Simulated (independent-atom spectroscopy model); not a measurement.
# Angle-resolved photoemission from 2.3 nm Sc on SiO₂

Model calculation of the angle-resolved photoelectron peak ratio of a uniform film on a substrate, with effective attenuation lengths from TPP-2M inelastic mean free paths (nominal band gaps) corrected for elastic scattering by the single-scattering albedo, Dirac-Hartree-Slater cross sections, magic-angle geometry in the dipole approximation. Angles are from the surface normal. Film Sc (2.7 g/cm³) on SiO₂ (2.2 g/cm³), photon energy 9251.7 eV, peaks Sc 1s (film) and Si 1s (substrate).

Attenuation lengths: 8.97 nm for the film peak in the film, 13.2 nm for the substrate peak in the film and 15.2 nm in the substrate.

The ratio is R = R∞·[1 − exp(−d/(L_f cos θ))]/exp(−d/(L_s cos θ)), with L_f and L_s the first two lengths and R∞ = 4.429 the ratio of the bulk signals, which holds the third.

| emission angle (°) | film/substrate ratio |
| --- | --- |
| 0 | 1.19 |
| 10 | 1.21 |
| 20 | 1.27 |
| 30 | 1.39 |
| 40 | 1.58 |
| 45 | 1.72 |
| 50 | 1.91 |
| 55 | 2.16 |
